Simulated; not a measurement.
ScAu:
```
CELL_PARAMETERS angstrom
      3.32141     0.00000     0.00000
      0.00000     3.32141     0.00000
      0.00000     0.00000     3.32141
ATOMIC_POSITIONS crystal
  Sc 0.50000 0.50000 0.50000
  Au 0.00000 0.00000 0.00000
```

Relaxed with LDA. Special points in fractions of this cell's reciprocal vectors: Γ (0.000, 0.000, 0.000); X (0.000, 0.500, 0.000); M (0.500, 0.500, 0.000); R (0.500, 0.500, 0.500).

**Question.** List the band energies nearest the Fermi level at these points for plane-wave PAW LDA.

**Answer.** In eV from the Fermi level; about four levels below and three above (degenerate sets whole), none deeper than 8.9 eV; points with the same levels are listed once.

```
k                          below                     above
-  -----------------------------  ------------------------
Γ  -6.18 -6.18 -4.49 -4.49 -4.49  0.87 0.87 3.02 3.02 3.02
X        -4.26 -3.61 -2.69 -0.16            0.98 0.98 2.51
M        -3.58 -2.26 -0.20 -0.20            1.35 2.84 2.84
R  -3.54 -3.54 -1.64 -1.64 -1.64            1.47 3.42 3.42
```

Space group Pm-3m (CsCl type). The first step of the workflow began from a Materials Project structure, measured or hypothetical; the Crystallography Open Database files this formula in space group No. 221, but the cells were not matched. Its standing as an ambient phase is unchecked. The cell was relaxed with LDA under the symmetry of its start; of distortions, only those at the zone centre were tested. No spin polarisation was allowed. Spin–orbit coupling is left out wherever it is not named.

Potentials: the later of the program's two PAW sets.
